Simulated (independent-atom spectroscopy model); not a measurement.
Simulated: specular X-ray reflectivity by Parratt recursion with Névot-Croce roughness and Henke factors; no beam divergence or background; θ is the grazing angle of incidence, not 2θ. Photon energy 8047.8 eV (λ = 1.5406 Å).

**Question.** A film of Ag lies on Si (density 2.33 g/cm³, roughness 0.19 nm). What thickness, density and surface roughness give this curve?

(θ (°), log₁₀ R): (0.100, -0.02), (0.150, -0.03), (0.200, -0.05), (0.250, -0.07), (0.300, -0.11), (0.350, -0.17), (0.400, -0.28), (0.450, -0.50), (0.500, -0.93), (0.550, -1.75), (0.600, -2.63), (0.650, -1.93), (0.700, -1.77), (0.750, -1.84), (0.800, -2.09), (0.850, -2.53), (0.900, -3.44), (0.950, -3.97), (1.000, -3.06), (1.050, -2.82), (1.100, -2.79), (1.150, -2.91), (1.200, -3.17), (1.250, -3.59), (1.300, -4.09), (1.350, -4.01), (1.400, -3.72), (1.450, -3.58), (1.500, -3.58), (1.550, -3.68), (1.600, -3.86), (1.650, -4.09), (1.700, -4.26), (1.750, -4.27), (1.800, -4.21), (1.850, -4.17), (1.900, -4.18), (1.950, -4.25), (2.000, -4.35), (2.050, -4.46)

**Answer.** The curve was made with thickness 10.6 nm, density 9.32 g/cm³ and roughness 0.85 nm. In a fit the fringe spacing fixes the thickness, the fringe contrast, and the critical angle where the film's is the higher one, the density, and the decay at high angle the roughness. Three successive clear minima on this grid, from 0.95° to 1.75°, give λ/(2Δsin θ) ≈ 11 nm without a refraction correction.
